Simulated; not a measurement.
TiPbO$_{3}$ (cubic perovskite, space group No. 221) at seven volumes, DFT-LDA with PAW potentials, scaled uniformly. One row is withheld.

```tsv
V (Å³/atom)	P (GPa)
10.668	23.91
11.020	14.60
11.372	?
11.723	-0.01
12.075	-5.71
12.427	-10.56
12.779	-14.66
```

Fit the shown pressures and predict the withheld one.

P = (3/2)B₀(x^(7/2) − x^(5/2))[1 + (3/4)(B′ − 4)(x − 1)] with x = (V₀/V)^(2/3). Least squares on the six rows gives V₀ = 11.723 Å³/atom, B₀ = 206 GPa, B′ = 4.43. At V = 11.372, x = 1.0205 and P = 6.70 GPa. The run itself gave 6.70 GPa.

Space group Pm-3m (cubic perovskite). This is a known high-temperature phase of the composition, computed here at zero pressure and temperature. The cell was relaxed with LDA under the symmetry of its start. At this level the phase is dynamically unstable (imaginary phonons). The run is not spin-polarised. Spin–orbit coupling is left out wherever it is not named.

Potentials: the earlier of the program's two PAW sets. The files were generated under PBE; for other functionals the program regenerates the frozen cores, and for LDA and PBEsol the local potential too.
